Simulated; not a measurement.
LiF (rock salt, Fm-3m) at seven volumes, the unnamed program at the PBE level (PAW), scaled uniformly. One row is withheld.

```json
[
 {"V (Å³/atom)": "7.656", "P (GPa)": "7.64", "gap on the k-mesh (eV)": "9.69"},
 {"V (Å³/atom)": "7.909", "P (GPa)": "?", "gap on the k-mesh (eV)": "?"},
 {"V (Å³/atom)": "8.161", "P (GPa)": "2.14", "gap on the k-mesh (eV)": "9.10"},
 {"V (Å³/atom)": "8.414", "P (GPa)": "-0.03", "gap on the k-mesh (eV)": "8.84"},
 {"V (Å³/atom)": "8.666", "P (GPa)": "-1.89", "gap on the k-mesh (eV)": "8.59"},
 {"V (Å³/atom)": "8.919", "P (GPa)": "-3.48", "gap on the k-mesh (eV)": "8.36"},
 {"V (Å³/atom)": "9.171", "P (GPa)": "-4.85", "gap on the k-mesh (eV)": "8.14"}
]
```

**Question.** Fit the shown pressures and predict the withheld one.

**Answer.** P = (3/2)B₀(x^(7/2) − x^(5/2))[1 + (3/4)(B′ − 4)(x − 1)] with x = (V₀/V)^(2/3). Least squares on the six rows gives V₀ = 8.410 Å³/atom, B₀ = 66.9 GPa, B′ = 4.14. At V = 7.909, x = 1.0418 and P = 4.67 GPa. The run itself gave 4.68 GPa.

**Question.** Do the same for the gap.

**Answer.** A parabola in y = ln(V/V₀) gives E_g = 8.84 + (-8.5)y + (5)y² eV; at y = -0.0614 that is 9.39 eV. The run gave 9.39 eV.

The PBE relaxation kept the symmetry of its start.

Potentials: the earlier of the program's two PAW sets.
